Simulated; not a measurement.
One crystal and one scan (energy over volume and axial ratio) at two levels, PBE-D3(BJ) (plane waves to 420 eV, PAW, scalar-relativistic) and r2SCAN+rVV10 (plane waves to 500 eV, PAW, scalar-relativistic), each from its own relaxed cell and on its own mesh. The cell shown is that of PBE-D3(BJ).

MoSe2 (2H-MoS2 type, space group P6_3/mmc)

```
MoSe2
1.0
    3.27711     0.00000     0.00000
   -1.63855     2.83806     0.00000
    0.00000     0.00000    12.73180
Mo Se
2 4
Cartesian
  0.00000   1.89204   3.18295
  1.63855   0.94602   9.54885
  0.00000   1.89204   7.87485
  1.63855   0.94602   1.50895
  1.63855   0.94602   4.85695
  0.00000   1.89204  11.22285
```

Two coordinates are scanned: the volume, and the ratio of the stretch along z (the conventional c axis) to the stretch across it. Atoms keep their fractional coordinates.

E stands for the smeared free energy. MoSe2 is run without spin polarisation. MoSe2 was relaxed with its symmetry unable to fall. As the atoms are clamped, bonds stretch with the cell, which overstates energies and stresses. As the smearing reaches across the gap at some points, the response to shear is sensitive to the k mesh, so small differences along c/a are uncertain. Percentages come from the unrounded values.

| quantity | PBE-D3(BJ) | r2SCAN+rVV10 | PBE-D3(BJ) − r2SCAN+rVV10 |
|---|---|---|---|
| Lattice constant a (Å) | 3.277 | 3.305 | -0.028 (-0.9 %) |
| Lattice constant c (Å) | 12.73 | 13.10 | -0.37 (-2.8 %) |
| Relaxed volume (Å³/atom) | 19.74 | 20.65 | -0.91 (-4.4 %) |
| Modulus against c/a change at fixed volume, (3/4V)·∂²E/∂(ln c/a)² (fit, atoms clamped) (GPa) | 78 | 77 | +1 (+2 %) |

PBE-D3(BJ) gives the lower value for: lattice constant a; lattice constant c; relaxed volume.

(A scan under strain: stresses follow from slopes of the energy per volume, elastic moduli from its curvatures.)
